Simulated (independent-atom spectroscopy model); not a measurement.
Angle-resolved photoemission from 0.92 nm MgO on InP

Simulated: angle-resolved photoelectron peak ratio of a uniform film on a substrate, with effective attenuation lengths from TPP-2M inelastic mean free paths (nominal band gaps) corrected for elastic scattering by the single-scattering albedo, Dirac-Hartree-Slater cross sections, magic-angle geometry in the dipole approximation. Angles are from the surface normal. Film MgO (3.24 g/cm³) on InP (4.81 g/cm³), photon energy 1486.7 eV, peaks Mg 1s (film) and In 3d5/2 (substrate).

Attenuation lengths: 0.568 nm for the film peak in the film, 2.27 nm for the substrate peak in the film and 1.98 nm in the substrate.

The ratio is R = R∞·[1 − exp(−d/(L_f cos θ))]/exp(−d/(L_s cos θ)), with L_f and L_s the first two lengths and R∞ = 0.6113 the ratio of the bulk signals, which holds the third.

| emission angle (°) | film/substrate ratio |
| --- | --- |
| 0 | 0.735 |
| 10 | 0.744 |
| 20 | 0.773 |
| 30 | 0.826 |
| 40 | 0.912 |
| 45 | 0.974 |
| 50 | 1.06 |
| 55 | 1.16 |
